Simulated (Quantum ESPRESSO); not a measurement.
Field gradients of K2CO3 from PBE PAW (JTH datasets; density from pw.x of a modified build of Quantum ESPRESSO, gradients reconstructed from it by a script), 22.5 Ha, k-mesh 5×5×4 through Γ:

```yaml
crystal:
  lattice:
    - [5.79955, 0.00000, 0.00000]
    - [-2.89978, 5.02256, 0.00000]
    - [0.00000, 0.00000, 6.67954]
  atoms:
    - { symbol: K, position: [0.66667, 0.33333, 0.75000] }
    - { symbol: K, position: [0.33333, 0.66667, 0.25000] }
    - { symbol: K, position: [0.00000, 0.00000, 0.50000] }
    - { symbol: K, position: [0.00000, 0.00000, 0.00000] }
    - { symbol: C, position: [0.33333, 0.66667, 0.75000] }
    - { symbol: C, position: [0.66667, 0.33333, 0.25000] }
    - { symbol: O, position: [0.59170, 0.79585, 0.75000] }
    - { symbol: O, position: [0.40830, 0.20415, 0.25000] }
    - { symbol: O, position: [0.79585, 0.59170, 0.25000] }
    - { symbol: O, position: [0.20415, 0.40830, 0.75000] }
    - { symbol: O, position: [0.20415, 0.79585, 0.75000] }
    - { symbol: O, position: [0.79585, 0.20415, 0.25000] }
```
The cell was made here from a computed Materials Project entry: strained by -2 % along the unique axis and by +1 % across it, atoms relaxed (PBE without dispersion, pw.x of Quantum ESPRESSO, symmetry kept). The parent is K2CO3 in P6₃/mmc; whether this form has been observed was not checked. Stability against distortions was not tested.

Vzz is the sum of three terms, each taken along its main axis: the smooth valence density, the ions (nucleus and frozen core) with the augmentation charges of all other spheres, and the all-electron minus smooth density in the atom's own sphere. The split hangs on the datasets.  Cores are frozen. Against all-electron runs on small test molecules, this scheme's |Vzz| missed by +10 % on K, +9 % on C, −2 to +6 % on O. Where η passes 0.9 the sign of Vzz means little.

```
site             smooth valence density  ions and other spheres  own sphere  Vzz (a.u.)
---------------  ----------------------  ----------------------  ----------  ----------
K1 (atoms 1, 2)                   0.103                  -0.074  (withheld)  (withheld)
C (atoms 5, 6)                    1.282                  -1.088  (withheld)  (withheld)
```

### Question
Fill in the missing entries.

### Answer

- K1 (atoms 1, 2), own sphere: 0.379
- K1 (atoms 1, 2), Vzz (a.u.): 0.408
- C (atoms 5, 6), own sphere: 0.172
- C (atoms 5, 6), Vzz (a.u.): 0.367
